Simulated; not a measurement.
A: NbSi2 (space group P6_422), a = b = 4.7929 Å, c = 6.5854 Å, α = β = 90.00°, γ = 120.00°
B: Ca$_{3}$SnH$_{2}$ (space group Cmcm), a = 8.848 Å, b = 11.362 Å, c = 5.235 Å, α = β = γ = 90.00°
C: V$_{2}$O$_{3}$ (corundum), a = 4.973 Å, b = 4.973 Å, c = 14.009 Å, α = 90.00°, β = 90.00°, γ = 120.00°
D: Ag (hcp, Mg type), a = b = 2.9027 Å, c = 4.7501 Å, α = β = 90.00°, γ = 120.00°

Scan: energy against volume (even scaling of the relaxed cell, symmetry kept). All come from one method, each on a k mesh of its own. All were relaxed with their symmetry unable to fall. At this level the bands of V2O3 touch or barely overlap. NbSi2 is run without spin polarisation. Relaxed V2O3 ends ferromagnetic. This is one of several known forms of Ag; the measured ambient cells at hand have space group No. 225. V2O3 is run spin-polarised and with no Hubbard U. Other magnetic orders were not checked, so this need not be the ground state. (This holds for the magnetic or f-shell members.)

### Question
Rank these by bulk modulus at fixed cell shape (fitted) (highest first), as r2SCAN (plane waves to 500 eV, PAW, scalar-relativistic) gives it.

### Answer
C (232 GPa), A (185 GPa), D (102 GPa), B (39.3 GPa)

(Under strain, the slope of the energy per volume gives the stress and its curvature an elastic modulus.)
